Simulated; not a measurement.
CdS (zinc blende, F-43m) at seven volumes, plane-wave PAW PBE, scaled uniformly. One row is withheld.

```tsv
V (Å³/atom)	P (GPa)	gap on the k-mesh (eV)
23.680	6.25	1.24
24.460	?	?
25.241	1.75	1.11
26.021	0.00	1.04
26.802	-1.47	0.98
27.583	-2.72	0.91
28.363	-3.78	0.85
```

Task: Fit the shown pressures and predict the withheld one.

Result: P = (3/2)B₀(x^(7/2) − x^(5/2))[1 + (3/4)(B′ − 4)(x − 1)] with x = (V₀/V)^(2/3). Least squares on the six rows gives V₀ = 26.023 Å³/atom, B₀ = 53.4 GPa, B′ = 4.56. At V = 24.460, x = 1.0422 and P = 3.81 GPa. The run itself gave 3.81 GPa.

Task: Do the same for the gap.

Result: A parabola in y = ln(V/V₀) gives E_g = 1.04 + (-2.2)y + (-1)y² eV; at y = -0.0619 that is 1.17 eV. The run gave 1.18 eV.

The cell was relaxed with PBE under the symmetry of its start; phonons on a q-mesh show no instability. Scalar-relativistic: spin–orbit coupling is off unless named, which matters more the heavier the elements.

Potentials: the later of the program's two PAW sets.
